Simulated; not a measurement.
Relaxed HfSi2 (C49 type, space group Cmcm):

```
HfSi2
1.0
    1.84139    -7.29901     0.00000
    1.84139     7.29901     0.00000
    0.00000     0.00000     3.65821
Si Hf
4 2
Direct
  0.94568   0.05432   0.75000
  0.05432   0.94568   0.25000
  0.24976   0.75024   0.75000
  0.75024   0.24976   0.25000
  0.60551   0.39449   0.75000
  0.39449   0.60551   0.25000
```

In this cell atom 2 (Si, nearest neighbour Si at 2.421 Å; its periodic images, 3.7 Å or more away, move with it) is moved by s along Cartesian x, unit vector (1.000, 0.000, 0.000); all other atoms and the cell stay fixed.

The numbers are results of PBE (plane waves to 420 eV, PAW, scalar-relativistic), not measurements. k mesh 11×11×10 (Γ-centred), Fermi-Dirac smearing 0.05 eV. Energies are smeared free energies. With partly filled bands, energies and forces of such displacements shift with the k mesh and the smearing. HfSi2 is run without spin polarisation. HfSi2 was relaxed with its symmetry unable to fall. Relaxed HfSi2 has the space group of a phase filed in the COD or a table of measured cells, and wasn't matched to it further. Spin-orbit coupling is left out, though Hf is heavy. The zero of ΔE is the undisplaced structure. The last digit holds for this mesh only.

```tsv
s (Å)	ΔE (meV/cell)
-0.730	2487.7
-0.584	withheld
-0.438	919.0
-0.292	411.0
-0.146	103.0
0.000	0.0
0.146	103.0
0.292	411.0
0.438	919.0
0.584	withheld
0.730	2487.7
```

Fit an even polynomial form (powers 2, 4, 6) to the given rows and predict ΔE at s = -0.584.

Least squares on the 9 given rows: ΔE = (4841)·s² + (-226.7)·s⁴ + (-181.4)·s⁶, in meV/cell with s in Å; root-mean-square residual 0.13 meV/cell. At -0.584 the fit gives 1617.5 meV/cell; the calculation gives 1617.1 meV/cell, so the interpolation is off by 0.4 (+0.0 %). The quadratic term alone would give 1651.1 meV/cell.

(For displaced atoms, the force is minus the slope of the energy, and its curvature is a force constant, which sets phonon frequencies.)
